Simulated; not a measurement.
# From formation energies to a reaction energy: LuH4

Computed with DFT PBE, scalar-relativistic, plane waves, PAW. All cells share a 420 eV cutoff and Γ-centred k meshes spaced at most about 0.3 Å⁻¹ (about 0.25 or finer for metals, 2π included). No spin polarisation.

The zero of energy is the elements' standard structures at the same level (H₂ as a molecule); no fitted shifts are applied.

These are static total energies at zero pressure. With hydrogen, zero-point motion can shift formation energies by some tens of meV/atom.

A trial structure of LuH4 (reached from: SrAl4 type (I4/mmm); relaxed: space group I4/mmm (No. 139), a = 3.526 Å, c = 5.627 Å) has a formation energy of -0.050 eV/atom. At its composition the lowest mixture among the elements and 2 reference phases computed alike (others may be missing) consists of these:

```tsv
phase	source	ΔE_f (eV/atom)
H2 (gas)	element	0.000
LuH3 (P-3c1)	Materials Project	-0.574
```

Question: Write the balanced decomposition and find its energy per atom, per formula unit and per mole of formula units.

Answer: Balancing Lu and H gives 2 LuH4 → H2 + 2 LuH3. The left side holds 10 atoms, and the products take 2/10 (H2) and 8/10 (LuH3) of them. The mixture therefore lies at 2/10 × (0.000) + 8/10 × (-0.574) = -0.459 eV/atom. The reaction energy is -0.459 − (-0.050) = -0.409 eV/atom. Times 5 atoms that is -2.045 eV per LuH4, and times 96.485 it is -197 kJ per mole of LuH4. Decomposition is downhill, so the trial structure is unstable against this mixture. Entropy of the gas would favour the products further at finite temperature.
